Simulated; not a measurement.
One crystal and one scan (tetragonal (Bain) path) at two levels, PBE (plane waves to 420 eV, PAW, scalar-relativistic) and PBEsol (plane waves to 420 eV, PAW, scalar-relativistic), each from its own relaxed cell and on its own mesh. The cell shown is that of PBE.

CdTe (rock salt)

```xyz
2
Lattice="0.0000 3.0626 3.0626 3.0626 0.0000 3.0626 3.0626 3.0626 0.0000" Properties=species:S:1:pos:R:3 pbc="T T T"
Cd     0.0000     0.0000     0.0000
Te     3.0626     3.0626     3.0626
```

Tetragonal (Bain) path: ratio = (stretch along [001]) / (stretch normal to [001]), with the cubic cell at 1. The volume and, as far as symmetry lets them, the atoms relax at each ratio.

Energies are extrapolated to zero smearing. CdTe was relaxed with its symmetry unable to fall. Spin-orbit coupling is left out, though Te is heavy. This is one of several known forms of CdTe; the measured ambient cells at hand have space group No. 216. Meshes differ from point to point; differences under 0.01 eV/atom mean nothing. Both scans cover ratio from 0.660 to 1.140.

ΔE (eV/atom), each from the cubic cell at ratio 1 of its own level:

```
ratio   PBE    PBEsol
-----  ----  --------
0.660  0.49      0.60
0.694  0.41      0.50
0.707  0.38      0.47
0.729  0.33  withheld
0.763  0.25      0.31
0.797  0.19      0.23
0.831  0.13      0.15
0.866  0.08      0.09
0.900  0.04      0.05
0.934  0.02      0.02
0.969  0.00      0.00
1.000  0.00      0.00
1.003  0.00      0.00
1.037  0.00      0.00
1.071  0.01      0.02
1.106  0.03      0.03
1.140  0.04      0.05
```

Q: Estimate the PBEsol value at 0.729 from the PBE value there and the ratio of the two levels in the rows at 0.707 and 0.694.

A: At 0.707 and 0.694 the ratio PBEsol/PBE averages 1.228, which gives 1.228 × 0.33 = 0.41 eV/atom. The calculation gives 0.40 eV/atom.

(Under strain, the slope of the energy per volume gives the stress and its curvature an elastic modulus.)
